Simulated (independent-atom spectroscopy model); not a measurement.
Angle-resolved photoemission from 28 nm WSe₂ on SiO₂

Model calculation of the angle-resolved photoelectron peak ratio of a uniform film on a substrate, with effective attenuation lengths from TPP-2M inelastic mean free paths (nominal band gaps) corrected for elastic scattering by the single-scattering albedo, Dirac-Hartree-Slater cross sections, magic-angle geometry in the dipole approximation. Angles are from the surface normal. Film WSe₂ (8.25 g/cm³) on SiO₂ (2.2 g/cm³), photon energy 9251.7 eV, peaks W 3p3/2 (film) and Si 1s (substrate).

Attenuation lengths: 8.16 nm for the film peak in the film, 8.62 nm for the substrate peak in the film and 15.2 nm in the substrate.

The ratio is R = R∞·[1 − exp(−d/(L_f cos θ))]/exp(−d/(L_s cos θ)), with L_f and L_s the first two lengths and R∞ = 1.713 the ratio of the bulk signals, which holds the third.

| emission angle (°) | film/substrate ratio |
| --- | --- |
| 0 | 42.6 |
| 10 | 44.9 |
| 20 | 52.8 |
| 30 | 71.4 |
| 40 | 117 |
| 45 | 168 |
| 50 | 266 |
